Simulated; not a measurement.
# Phonons of Ac₂TeO₂ in the Ce2O2S-type structure

Method: PBEsol, scalar-relativistic; no spin polarisation; PAW, 600 eV, Gaussian smearing of 0.05 eV; PAW files: the program's generated set soft_2.

```yaml
crystal:
  lattice:
    - [4.24643, 0.00000, 0.00000]
    - [-2.12322, 3.67752, 0.00000]
    - [0.00000, 0.00000, 7.75401]
  atoms:
    - { symbol: Ac, position: [0.33333, 0.66667, 0.29927] }
    - { symbol: Ac, position: [0.66667, 0.33333, 0.70073] }
    - { symbol: O, position: [0.33333, 0.66667, 0.61730] }
    - { symbol: O, position: [0.66667, 0.33333, 0.38270] }
    - { symbol: Te, position: [0.00000, 0.00000, 0.00000] }
```

This is a trial structure made by placing the elements on a prototype's sites, so it needn't be the stable form.

Force constants come from finite displacements in a 2×2×1 supercell (the unit cell's 6×6×4 k-mesh, folded to it); the long-range dipole term is not included. Masses typed (u): Ac 227.0. Points in reciprocal vectors of this cell: Γ = (0.000, 0.000, 0.000), M = (0.500, 0.000, 0.000), K = (0.333, 0.333, 0.000), A = (0.000, 0.000, 0.500), L = (0.500, 0.000, 0.500), H = (0.333, 0.333, 0.500).

The supercell isn't repeated along every axis, so wave vectors with a part along such an axis can't be had from it and are left out, and thermodynamic sums miss that dispersion.

Frequencies at the named points (cm⁻¹, imaginary ones negative):
```tsv
point	ω (cm⁻¹)
Γ	0 0 0 79 79 95 95 128 153 258 258 307 307 358 364
M	70 76 83 89 107 108 117 135 144 221 286 288 306 381 420
K	73 73 96 111 111 115 124 126 126 258 258 275 360 385 385
```

Is the structure dynamically stable along this path, and where does the spectrum end?

Yes: no branch is imaginary beyond numerical noise. The highest frequency is 420 cm⁻¹, at M. Points that don't fit the supercell are interpolated. The crystal has a gap, so without the dipole term Γ lacks its LO–TO splitting and the top of the spectrum may be off.

What does the harmonic approximation give for the vibrational free energy, entropy and heat capacity?

Zero-point energy 34.4 meV/atom.
| T (K) | F_vib (meV/atom) | S (J/K per mole of atoms) | C_V (J/K per mole of atoms) |
| --- | --- | --- | --- |
| 100 | 29.2 | 12.6 | 15.0 |
| 200 | 9.2 | 25.2 | 20.9 |
| 300 | -21.8 | 34.1 | 22.9 |
| 400 | -60.8 | 40.8 | 23.7 |
| 500 | -106.0 | 46.2 | 24.2 |
| 600 | -156.2 | 50.6 | 24.4 |
| 700 | -210.7 | 54.4 | 24.5 |
| 800 | -268.8 | 57.7 | 24.6 |
| 900 | -330.1 | 60.6 | 24.7 |
| 1000 | -394.2 | 63.2 | 24.7 |

The highest mode, 420 cm⁻¹, is worth 600 K. At 300 K the heat capacity has reached 92 % of the classical limit 3R = 24.9 J/K per mole of atoms.

It ran for 9 min on 4 threads of Arm Neoverse N1 (shared host), peak memory 4.3 GiB.

No spin–orbit coupling, a notable omission for heavy elements.
